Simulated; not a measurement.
In plane-wave PAW PBE, AlMo$_{2}$N in the hexagonal phase (P6_3/mmc; Al on 2d, Mo on 4f, N on 2a) relaxes to a = 2.853 Å, c = 14.617 Å. Al has 12 nearest neighbours from 2.79 Å (anticuboctahedral); N has 6 nearest neighbours from 2.16 Å (octahedral). Its formation energy from the elements is -0.20 eV/atom, with no fitted shifts.

Electronic character: metallic (no gap). Gap from PBE with spin–orbit coupling: none (metallic). The magnetic state found is non-magnetic (starting moments vanished).

The bulk modulus is 218 GPa.

The start of the workflow was typed in or built on a structure type; neither database checked (COD, Materials Project) lists it. Its standing as an ambient phase is unchecked. The PBE relaxation kept the symmetry of its start; its stability against distortions is not shown here. The workflow began spin-polarised and lost its moments. The volume moved by 16 % from the start of the relaxation. The references are the lowest solids computed at this level, not always the standard phases (solids in place of the gases). Spin–orbit coupling is left out wherever it is not named.

Potentials: the earlier of the program's two PAW sets.
